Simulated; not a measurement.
AlN:
```cif
data_Al4N4
_chemical_formula_sum 'Al4 N4'
_space_group_name_H-M_alt 'Fm-3m'
_space_group_IT_number 225
_space_group_name_Hall '-F 4 2 3'
_cell_length_a 4.04524
_cell_length_b 4.04524
_cell_length_c 4.04524
_cell_angle_alpha 90.000
_cell_angle_beta 90.000
_cell_angle_gamma 90.000
loop_
_atom_site_label
_atom_site_type_symbol
_atom_site_symmetry_multiplicity
_atom_site_Wyckoff_symbol
_atom_site_fract_x
_atom_site_fract_y
_atom_site_fract_z
_atom_site_occupancy
Al1 Al 4 b 0.50000 0.50000 0.50000 1
N1 N 4 a 0.00000 0.00000 0.00000 1
```
(The calculation used a cell of 2 atoms; values per cell refer to that cell.)

A property workflow with PBEsol in a plane-wave PAW code, all on one shared machine, so costs are rough. They are CPU times relative to one bare SCF run on the 12×12×12 mesh. The meshes differ little, and the dearest step ran on the coarsest one, so the meshes don't explain the spread.

```json
[
 {"step": "first relaxation (coarse mesh)", "k-mesh, cutoff": "10×10×10, 420 eV", "relative cost": "5"},
 {"step": "final relaxation", "k-mesh, cutoff": "12×12×12, 420 eV", "relative cost": "2"},
 {"step": "SCF, bands and DOS", "k-mesh, cutoff": "12×12×12, 420 eV", "relative cost": "4"},
 {"step": "effective masses", "k-mesh, cutoff": "12×12×12, 420 eV", "relative cost": "1"},
 {"step": "optical spectrum (independent particles)", "k-mesh, cutoff": "10×10×10, 420 eV", "relative cost": "6"},
 {"step": "HSE06 SCF and levels", "k-mesh, cutoff": "9×9×9, 420 eV", "relative cost": "50"},
 {"step": "elastic tensor (finite strains)", "k-mesh, cutoff": "12×12×12, 420 eV", "relative cost": "10"},
 {"step": "ε∞ and Born charges (DFPT)", "k-mesh, cutoff": "12×12×12, 420 eV", "relative cost": "9"},
 {"step": "six volumes for the equation of state", "k-mesh, cutoff": "12×12×12, 420 eV", "relative cost": "6"}
]
```

What the dearer levels buy for the gap:

| level | k-mesh, cutoff | gap (eV) | cost per irreducible k-point (with the extra band points) |
|---|---|---|---|
| PBEsol | 12×12×12, 420 eV | 4.55 | 1 |
| HSE06 | 9×9×9, 420 eV | 6.02 | 100 |

Two routes to the bulk modulus. The equation of state gives 263 GPa at cost 6; the elastic tensor gives K_Reuss = 263 GPa at cost 10, with the shear constants besides. The costs lie within a factor of two. The moduli differ by 0.1 %.

Two routes to ε∞ (mean of the diagonal, meshes as listed). Independent particles give 5.36 at cost 6; DFPT with local fields gives 5.17 at cost 9 (that run also yields Born charges).

This is a known high-pressure phase of the composition, computed here at zero pressure and temperature. The PBEsol relaxation kept the symmetry of its start; its stability against distortions is not shown here.

Potentials: the later of the program's two PAW sets.
